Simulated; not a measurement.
TiPbO3:
Space group P4mm (No. 99); a = b = 3.839 Å, c = 4.782 Å, α = β = γ = 90.00°

```json
[
 {"atom": "Pb", "site": "1a", "symmetry": "4mm", "x": "0.0000", "y": "0.0000", "z": "0.9574"},
 {"atom": "Ti", "site": "1b", "symmetry": "4mm", "x": "0.5000", "y": "0.5000", "z": "0.5163"},
 {"atom": "O", "site": "1b", "symmetry": "4mm", "x": "0.5000", "y": "0.5000", "z": "0.1524"},
 {"atom": "O", "site": "2c", "symmetry": "2mm.", "x": "0.0000", "y": "0.5000", "z": "0.6275"}
]
```

Relaxed at zero pressure with plane-wave PAW PBE.

Q: The volume is lowered by 9 % and shape and atoms relax at that volume. What pressure results, and how do the axes share the change?

A: 3.8 GPa; a 1.1 %, b 1.1 %, c -11.0 %; the energy rises by 16 meV/atom.

Q: Give the new structure.

A: 
Space group P4mm (No. 99); a = b = 3.881 Å, c = 4.257 Å, α = β = γ = 90.00°

```
atom  site  symmetry       x       y       z
----  ----  --------  ------  ------  ------
Pb      1a       4mm  0.0000  0.0000  0.9958
Ti      1b       4mm  0.5000  0.5000  0.5323
O       1b       4mm  0.5000  0.5000  0.1168
O       2c      2mm.  0.0000  0.5000  0.6182
```

The phase is kept; no other phase was compared at this pressure.

Its axis ratio c/a = 1.25 departs by over 6 % from that of the usual cell of this phase: another minimum, or an error of the functional. The cell was relaxed with PBE under the symmetry of its start; phonons on a q-mesh show no instability. The run is not spin-polarised. Scalar-relativistic: spin–orbit coupling is off unless named, which matters more the heavier the elements.

Potentials: the later of the program's two PAW sets.
